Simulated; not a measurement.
¹¹⁹Sn Mössbauer parameters in Zn₄SnN₄

Cell: a Materials Project structure (computed, not necessarily an observed phase).

Space group P-1 (No. 2); a = 5.8659, b = 5.9920, c = 8.6971 Å, α = 89.75°, β = 73.75°, γ = 88.98°.

```csv
site,Wyckoff,site symmetry,x,y,z
Zn1,2i,1,0.7684,0.6561,0.8464
Zn3,2i,1,0.2006,0.8698,0.9476
Zn5,2i,1,0.1702,0.6541,0.4533
Zn7,2i,1,0.4916,0.1366,0.3758
Sn,2i,1,0.7191,0.6166,0.2346
N11,2i,1,0.4702,0.8061,0.4049
N13,2i,1,0.8502,0.8002,0.0267
N15,2i,1,0.5541,0.3243,0.1852
N17,2i,1,0.0143,0.5060,0.6705
```

One atom of each set is listed.

All values are calculated (DFT, r2SCAN, plane waves and PAW, scalar-relativistic, 500 eV cutoff, Γ-centred 5×5×4 k-points, Fermi–Dirac smearing 0.02 eV), not measured.

Isomer shifts (against SnO₂) follow from the electron density at the nucleus, δ = α(ρ − ρ₀), with α = 0.093 mm s⁻¹ a₀³ and ρ₀ = 183072.84 a₀⁻³ from a line fitted to 8 measured compounds at this level of theory (rms miss 0.14 mm/s). ΔE_Q = ½eQV_zz(1 + η²/3)^½ with Q = -0.132 b for the 23.9 keV state.

Problem. Give the isomer shift and quadrupole splitting of each Sn site.

Solution. 

```csv
site,atoms,first shell,ρ − ρ₀ (a₀⁻³),δ (mm/s),ΔE_Q (mm/s),η
Sn,2,4 N at 2.07–2.12 Å,10.5,0.98,-0.42,0.78
```

The shift of Sn is between ionic Sn(IV) and covalent tin.

Without spin–orbit coupling (the program notes it for Sn) the gradients can shift by some per cent, and by up to a factor of two, as the program warns. With these PAW files V_zz is typically within 2 to 3 % of all-electron values, but misses above 10 % occur on Sn. With a gap of 0.4 eV on this mesh, the gradients can still move by some per cent as the k-mesh gets denser.

Time and hardware: the run behind this (18 atoms in its input) took 6.3 min (wall time) on 2 threads of Intel Xeon at 2.5 GHz (Skylake/Cascade Lake), with a peak memory of 2 GiB. The command was `dft run input.yaml --threads 2 --pin off --max-ram 5120MiB --backend cpu --events-out ev --progress --plain --runs-dir out`. The host was shared with other jobs. The program was a development build.
